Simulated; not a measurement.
Values for one crystal, relaxed and computed with r²SCAN in a plane-wave PAW code; other levels are named.

Volume per atom: 15.05 Å³
Electronic character: metallic (no gap)
Elastic constants (relaxed ions, GPa): C11 = 336, C12 = 63.7, C44 = -80.5
Formation energy from the elements (no fitted shifts): 0.16 eV/atom
Bulk modulus (Birch–Murnaghan fit): 155 GPa
Gap with spin–orbit coupling: none (metallic)
Density of states at the Fermi level: 1.0 states/eV per atom (mean over ±0.08 eV)

Which of these materials gives this?
(A) LuCd3, Cmcm (Lu on 4c, Cd on 4c, Cd on 8g)
(B) Nb3Ru, Fm-3m (Nb on 8c, Nb on 4b, Ru on 4a)
(C) LaGa, Cmcm (La on 4c, Ga on 4c)
(D) AlRu, rock salt

D, AlRu, rock salt

The start of the workflow was typed in or built on a structure type; neither database checked (COD, Materials Project) lists it. COD files the formula under space group No. 221, so this cell is another polymorph or a model. It is not the stable phase at this level. The r²SCAN relaxation kept the symmetry of its start. At this level the phase is mechanically unstable. No spin polarisation was allowed. Its formation energy is positive at this level, so it is also unstable against separation into the elements. As this level gives no gap, shear constants depend on the k-mesh and smearing (Fermi–Dirac, 0.1 eV here). The references are the lowest solids computed at this level, not always the standard phases. Spin–orbit coupling is left out wherever it is not named.

Potentials: the later of the program's two PAW sets.
